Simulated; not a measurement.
Formation energies at 0 K from plane-wave PAW PBEsol, against the elements in the same set-up, with no fitted corrections:

```json
[
 {"phase": "SiC3, P-4m2 (C on 1a, C on 2g, Si on 1c)", "ΔH_f (eV/atom)": "0.426"},
 {"phase": "SiC2, P4_2/mmc (Si on 2e, C on 4i)", "ΔH_f (eV/atom)": "0.431"}
]
```

**Question.** Is SiC, 4H polytype stable against these phases and the elements? Estimate its formation energy too.

**Answer.** Its ΔH_f is -0.263 eV/atom. The lowest competing mixture is 0.50 C + 0.50 Si (fractions of atoms) at 0.000 eV/atom, so it lies 263 meV/atom below it and is stable against the phases listed and the elements. Other SiC polytypes, such as 3C and 6H, are not compared here; they lie very close to 4H in energy, so this does not show which polytype is the ground state.

Typed or built starts, not in the databases checked: SiC3, P-4m2 (C on 1a, C on 2g, Si on 1c); SiC2, P4_2/mmc (Si on 2e, C on 4i). All cells were relaxed under the symmetry of their starts (and spin orders); stability against distortions was not tested throughout.

Potentials: the earlier of the program's two PAW sets. The files were generated under PBE; for other functionals the program regenerates the frozen cores, and for LDA and PBEsol the local potential too.

Formation energies count from the lowest solids of the elements computed at the same level, not from gases.
